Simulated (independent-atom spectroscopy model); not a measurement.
X-ray reflectivity of InSb / Nb₂O₅ / Hf / TiO₂ / SiC

Calculated: specular X-ray reflectivity by Parratt recursion with Névot-Croce roughness and Henke factors; no beam divergence or background; θ is the grazing angle of incidence, not 2θ. Photon energy 10000 eV; layers from the top.

| layer | density (g/cm³) | thickness (nm) | roughness of its top (nm) |
| --- | --- | --- | --- |
| InSb | 5.03 | 12.6 | 0.32 |
| Nb₂O₅ | 3.99 | 11.5 | 0.43 |
| Hf | 13 | 15.3 | 0.93 |
| TiO₂ | 3.87 | 40.7 | 0.86 |
| SiC | 3.21 | substrate | 0.5 |

```
θ (°)  log₁₀ R
 0.06    -0.02
 0.07    -0.02
 0.08    -0.02
 0.09    -0.03
  0.1    -0.03
 0.11    -0.03
 0.12    -0.04
 0.13    -0.04
 0.14    -0.05
 0.15    -0.05
 0.16    -0.06
 0.17    -0.06
 0.18    -0.07
 0.19    -0.08
  0.2    -0.09
 0.21    -0.11
 0.22    -0.14
 0.23    -0.18
 0.24    -0.28
 0.25    -0.58
 0.26    -2.58
 0.27    -0.51
 0.28    -0.28
 0.29    -0.26
  0.3    -0.30
 0.31    -0.40
 0.32    -0.58
 0.33    -0.83
 0.34    -0.98
 0.35    -0.87
 0.36    -0.76
 0.37    -0.75
 0.38    -0.82
 0.39    -0.98
  0.4    -1.26
 0.41    -1.64
 0.42    -2.01
 0.43    -2.34
 0.44    -2.83
 0.45    -2.75
 0.46    -2.13
 0.47    -1.75
 0.48    -1.52
 0.49    -1.41
  0.5    -1.41
 0.51    -1.51
 0.52    -1.68
 0.53    -1.94
 0.54    -2.33
 0.55    -3.04
```

The reflectivity stays below one half from 0.3° on. Away from its ends the grid shows 3 minima deeper than 0.02 in log₁₀ R, and log₁₀ R is -3.0 at 0.55°.
